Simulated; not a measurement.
InP structure problem

Space group P4₂/mnm (No. 136); a = b = 7.202 Å, c = 4.187 Å, α = β = γ = 90.00°

```json
[
 {"atom": "In", "site": "4g", "symmetry": "m.2m", "x": "0.1777", "y": "0.1777", "z": "0.5000"},
 {"atom": "P", "site": "4f", "symmetry": "m.2m", "x": "0.3183", "y": "0.3183", "z": "0.0000"}
]
```

**Question.** List the spots of the zero-order Laue zone for the beam along [211].

**Answer.** one of each Friedel pair, out to 1.00 1/Å (kinematic intensities, thin crystal, no double diffraction; above 0.5 % of the strongest):

| hkl | g (1/Å) | d (Å) | I (%) |
|---|---|---|---|
| 0 1 -1 | 0.276 | 3.620 | 100 |
| 1 -1 -1 | 0.309 | 3.234 | 28 |
| 1 -2 0 | 0.310 | 3.221 | 24 |
| 0 2 -2 | 0.553 | 1.810 | 68 |
| 2 -3 -1 | 0.555 | 1.803 | 64 |
| 2 -2 -2 | 0.618 | 1.617 | 21 |
| 2 -4 0 | 0.621 | 1.610 | 2.4 |
| 1 1 -3 | 0.743 | 1.346 | 11 |
| 1 -4 2 | 0.746 | 1.341 | 12 |
| 2 -1 -3 | 0.781 | 1.281 | 5.8 |
| 2 -5 1 | 0.785 | 1.274 | 19 |
| 0 3 -3 | 0.829 | 1.207 | 65 |
| 2 0 -4 | 0.995 | 1.005 | 17 |
| 2 -6 2 | 1.000 | 1.000 | 13 |

Relaxed structure: r2SCAN, not spin-polarised, no dispersion term. This is a model phase: the elements were set into a structure type, and it need not exist. (spglib and pymatgen; tolerance 0.01 Å.)
